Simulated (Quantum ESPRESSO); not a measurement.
```xyz
6
Lattice="4.0692 0.0000 0.0000 0.0000 4.0692 0.0000 0.0000 0.0000 5.8139" Properties=species:S:1:pos:R:3 pbc="T T T"
La     2.0346     0.0000     4.1611
La     0.0000     2.0346     1.6528
O      0.0000     0.0000     2.9070
O      2.0346     2.0346     2.9070
F      2.0346     2.0346     0.0000
F      0.0000     0.0000     0.0000
```
The geometry is a computed Materials Project entry, not a measured one. It is LaOF in P4/nmm; whether this form has been observed was not checked. Stability against distortions was not tested. The run has no spin polarisation.

With PBE (a modified build of Quantum ESPRESSO; gradients by PAW reconstruction on its ground state; JTH PAW datasets, 30 Ha):

```csv
quantity,PBE
Vzz La (a.u.),0.384
```

Cores are frozen. La had no test against all-electron runs. Spin–orbit coupling is left out, a limit on La.

### Question
What does the LDA, on its own JTH datasets and the same geometry, give?

### Answer
```json
[
 {"quantity": "Vzz La (a.u.)", "LDA": "0.424", "LDA − PBE": "+0.040"}
]
```
